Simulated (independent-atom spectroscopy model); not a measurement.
## Neutron scattering length density of ErSF

Material: ErSF, density 7.584 g/cm³ (from a cell in the Crystallography Open Database). Calculated from tabulated bound coherent scattering lengths (real part) and cross sections, with absorption scaled as 1/v; nuclear scattering only. The compound holds a resonant absorber, so the scattering length and the 1/v rule are uncertain.

Wavelength 4.75 Å.

| Quantity | Value |
| --- | --- |
| Scattering length density | 3.41 × 10⁻⁶ Å⁻² |
| Absorption coefficient | 8.82 cm⁻¹ |
| Incoherent coefficient | 0.0232 cm⁻¹ |
| N × coherent cross section (no crystal structure) | 0.265 cm⁻¹ |
| 1/e length, absorption and incoherent | 1.13 mm |
| X-ray scattering length density at Cu Kα (rₑNΣf₁, Henke) | 49.5 × 10⁻⁶ Å⁻² |
